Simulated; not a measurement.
# Ta3Al2N5: balancing the decomposition

Computed with DFT PBE, scalar-relativistic, plane waves, PAW. Settings: cutoff 420 eV, Γ-centred meshes spaced at most about 0.3 Å⁻¹, and about 0.25 Å⁻¹ or finer for metals (2π included), Gaussian smearing. No spin polarisation.

Formation energies are uncorrected and refer to the elements' standard structures at the same level (N₂ as a molecule).

Temperature and zero-point effects are left out. These runs have no spin–orbit coupling, which can matter for Ta.

A trial structure of Ta3Al2N5 (reached from: Ta and Al ordered on rock salt sites; relaxed: space group I4/mmm (No. 139), a = 3.058 Å, c = 21.515 Å) has a formation energy of -0.897 eV/atom. At its composition the lowest mixture among the elements and 11 reference phases computed alike (others may be missing) consists of these:

| phase | source | ΔE_f (eV/atom) |
| --- | --- | --- |
| AlN (P6_3mc) | COD | -1.368 |
| TaN (P-62m) | Materials Project | -1.164 |

Task: Write the balanced decomposition and find its energy per atom, per formula unit and per mole of formula units.

Result: Balancing Ta, Al and N gives Ta3Al2N5 → 2 AlN + 3 TaN. The left side holds 10 atoms, and the products take 4/10 (AlN) and 6/10 (TaN) of them. The mixture therefore lies at 4/10 × (-1.368) + 6/10 × (-1.164) = -1.246 eV/atom. The reaction energy is -1.246 − (-0.897) = -0.349 eV/atom. Times 10 atoms that is -3.490 eV per Ta3Al2N5, and times 96.485 it is -337 kJ per mole of Ta3Al2N5. Decomposition is downhill, so the trial structure is unstable against this mixture.
